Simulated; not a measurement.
# Property card for CeNi2

CeNi$_{2}$:
```cif
data_Ce8Ni16
_chemical_formula_sum 'Ce8 Ni16'
_space_group_name_H-M_alt 'Fd-3m :1'
_space_group_IT_number 227
_space_group_name_Hall 'F 4d 2 3 -1d'
_cell_length_a 7.06495
_cell_length_b 7.06495
_cell_length_c 7.06495
_cell_angle_alpha 90.000
_cell_angle_beta 90.000
_cell_angle_gamma 90.000
loop_
_atom_site_label
_atom_site_type_symbol
_atom_site_symmetry_multiplicity
_atom_site_Wyckoff_symbol
_atom_site_fract_x
_atom_site_fract_y
_atom_site_fract_z
_atom_site_occupancy
Ce1 Ce 8 a 0.00000 0.00000 0.00000 1
Ni1 Ni 16 d 0.62500 0.62500 0.62500 1
```
(The calculation used a cell of 6 atoms; values per cell refer to that cell.)

Space group Fd-3m (No. 227), cubic Laves (MgCu2 type); conventional cell a = b = c = 7.0649 Å, α = β = γ = 90.00°.

Method: the unnamed program at the PBEsol level (PAW). The cell and atoms are relaxed at this level. Other levels are named where they apply.

### Cell and energy

```json
{
 "volume_per_atom": "14.69 Å³",
 "density": "9.70 g/cm³",
 "Formation energy from the elements (no fitted shifts)": "-0.37 eV/atom"
}
```

### Electronic structure

```json
{
  "electronic_character": "metallic (no gap)",
  "Density of states at the Fermi level": "1.5 states/eV per atom (mean over ±0.08 eV)"
}
```

### Magnetism

```json
{
 "magnetic_order": "non-magnetic (starting moments vanished)"
}
```

### Mechanics

```json
{
  "Bulk modulus (Birch–Murnaghan fit)": "140 GPa",
  "Pressure derivative B′": "4.4"
}
```

### Charges

```json
{
  "bader_charges": "Ce +0.96, Ni -0.48 e"
}
```

The workflow started from an entry of the Crystallography Open Database (COD). Whether it is the stable phase at ambient conditions was not checked. Symmetry was held in the PBEsol relaxation; its stability against distortions is not shown here. The workflow began spin-polarised and lost its moments. The 4f shell is in the valence. No Hubbard U is applied. The references are the lowest solids computed at this level, not always the standard phases. Scalar-relativistic: spin–orbit coupling is off unless named, which matters more the heavier the elements.

Potentials: the later of the program's two PAW sets.
